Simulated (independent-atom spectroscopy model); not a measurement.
Electron backscattering and penetration of Ba₂InOsO₆

Material: Ba₂InOsO₆, density 7.737 g/cm³ (from a DFT-relaxed cell). Simulated by single-scattering Monte Carlo in a thick homogeneous target (6000 tracks per energy, so values carry statistical noise): Dirac partial-wave elastic cross sections of free atoms and continuous slowing down by the Joy-Luo formula, without straggling or secondary electrons. Tracks are followed down to 3 % of the beam energy or 100 eV, whichever is larger.

Beam tilt 0° from the normal.

```
beam (keV)  backscatter coefficient  mean exit energy / beam energy  depth holding 99 % of tracks (nm)  median deposition depth (nm)  radius holding 90 % of exits (nm)
        10                     0.38                            0.73                                410                           120                                220
        25                     0.39                            0.74                               1800                           530                                960
        50                     0.41                            0.75                               5400                          1600                               2900
```

Run: 2.9 s of CPU time on 1 thread of Intel(R) Xeon(R) Processor @ 2.60GHz (shared host), peak memory 0.87 GiB.
